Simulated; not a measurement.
## ThSb2 in the UAs2-type structure

Method: PBE, scalar-relativistic; no spin polarisation; PAW, 420 eV, 6×6×4 k-mesh, Gaussian smearing of 0.05 eV. The datasets are the program's generated set soft_2.

```yaml
crystal:
  lattice:
    - [4.42316, 0.00000, 0.00000]
    - [0.00000, 4.42316, 0.00000]
    - [0.00000, 0.00000, 9.14975]
  atoms:
    - { symbol: Th, position: [0.50000, 0.00000, 0.27697] }
    - { symbol: Th, position: [0.00000, 0.50000, 0.72303] }
    - { symbol: Sb, position: [0.50000, 0.00000, 0.63553] }
    - { symbol: Sb, position: [0.00000, 0.50000, 0.36447] }
    - { symbol: Sb, position: [0.00000, 0.00000, 0.00000] }
    - { symbol: Sb, position: [0.50000, 0.50000, 0.00000] }
```

The start was a prototype's sites filled with these elements; the Crystallography Open Database holds the compound in this structure.

The cell is relaxed to zero pressure at this level.

The cell has space group P4/nmm (read at 0.01 Å). In it the stress is -0.02, -0.02, 0.04, 0.00, 0.00, 0.00 GPa and the largest force component 0.006 eV/Å. Each change below starts from this cell, without further relaxation. Stress is in GPa, positive in compression, in the order xx, yy, zz, yz, xz, xy; energies are counted from the cell above and are free energies with the smearing's entropy, which match forces and stress in a metal.

Task: What happens when atom 4 (Sb) is moved by 0.05 Å along x?

Result: The energy changes by 5.9 meV per cell, and the force on it along the shift is -0.240 eV/Å (−F/u = 4.80 eV/Å²). Stress: -0.01, 0.01, 0.05, 0.00, -0.19, 0.00.
```
atom  Fx (eV/Å)     Fy      Fz
 Th1      0.215  0.000  -0.009
 Th2      0.025  0.000   0.005
 Sb3     -0.008  0.000  -0.003
 Sb4     -0.240  0.000   0.010
 Sb5     -0.004  0.000   0.000
 Sb6      0.012  0.000  -0.003
```

Task: One atom was moved along a Cartesian axis, and these forces appeared. Which atom, and about how far?
```
atom  Fx (eV/Å)     Fy      Fz
 Th1     -0.491  0.000   0.002
 Th2     -0.007  0.000   0.003
 Sb3      0.040  0.000   0.000
 Sb4      0.349  0.000   0.013
 Sb5      0.116  0.000  -0.015
 Sb6     -0.008  0.000  -0.003
```

Result: Atom 1 (Th) is moved by 0.08 Å along x; the energy changes by 19.4 meV per cell.

Task: What stress follows from an engineering strain of -2 % in xx, atoms carried along?

Result: 2.20, 1.63, 1.02, 0.00, 0.00, 0.00 GPa; the energy changes by 23.9 meV per cell.
```
atom  Fx (eV/Å)     Fy      Fz
 Th1      0.000  0.000   0.017
 Th2      0.000  0.000  -0.017
 Sb3      0.000  0.000  -0.085
 Sb4      0.000  0.000   0.085
 Sb5      0.000  0.000  -0.065
 Sb6      0.000  0.000   0.065
```
In a harmonic crystal the energy would rise by V(½Cε² − σ₀ε), with σ₀ the stress of the unstrained cell, = 24.3 meV, which matches.

Task: A single strain component, atoms carried along, gave the stress -1.12, -0.75, -0.37, 0.00, 0.00, 0.00. Which component, and about how large?

Result: An engineering strain of 1 % in xx; the energy changes by 6.3 meV per cell.

Task: All atoms and the cell are disturbed at random:
```xyz
6
Lattice="4.4595 -0.0085 -0.0040 -0.0085 4.4077 -0.0451 -0.0084 -0.0933 9.0608" Properties=species:S:1:pos:R:3 pbc="T T T"
Th    2.1830   -0.0242    2.4928
Th    0.0307    2.1420    6.5513
Sb    2.2407   -0.0704    5.7564
Sb    0.0090    2.1909    3.3178
Sb   -0.0180   -0.0370   -0.0236
Sb    2.2143    2.2109   -0.0468
```
Give the energy change, the stress and the forces.

Result: 49.0 meV per cell; stress -0.36, 0.25, 1.43, 0.88, 0.04, 0.14 GPa.
```
atom  Fx (eV/Å)      Fy      Fz
 Th1      0.309   0.081   0.070
 Th2     -0.189  -0.146  -0.207
 Sb3      0.056  -0.023   0.052
 Sb4     -0.233   0.000  -0.238
 Sb5     -0.027   0.297   0.216
 Sb6      0.085  -0.207   0.108
```

Task: All atoms and the cell are disturbed at random:
```
CELL_PARAMETERS angstrom
4.36613 0.00786 -0.01847
0.00786 4.41700 -0.01092
-0.03821 -0.02258 9.18364
ATOMIC_POSITIONS crystal
Th 0.50037 0.99646 0.27308
Th 0.03101 0.51988 0.73013
Sb 0.49251 0.99297 0.64590
Sb 0.98306 0.50581 0.34812
Sb 0.00975 0.02098 0.99670
Sb 0.48329 0.46390 0.00607
```
Give the energy change, the stress and the forces.

Result: 422.1 meV per cell; stress 3.41, 3.14, 0.53, -1.04, 0.73, 0.11 GPa.
```tsv
atom	Fx (eV/Å)	Fy	Fz
Th1	-0.381	-0.041	0.388
Th2	-1.244	-0.600	-0.562
Sb3	0.886	0.602	-0.517
Sb4	0.552	-0.178	0.682
Sb5	-0.497	-0.752	0.145
Sb6	0.684	0.969	-0.137
```

These numbers lack spin–orbit coupling.

Cost: 7 timed runs behind this (PBE single point; inputs of 6 atoms) needed 8.9 to 34 s of wall time each (median 17 s), on 4 threads of Arm Neoverse V1. Launch command: `dft run input.yaml --threads 4 --pin off --max-ram 8192MiB --backend cpu --events-out ev --progress --plain --runs-dir out`. The hosts were shared, so the times are rough. The program was a development build.
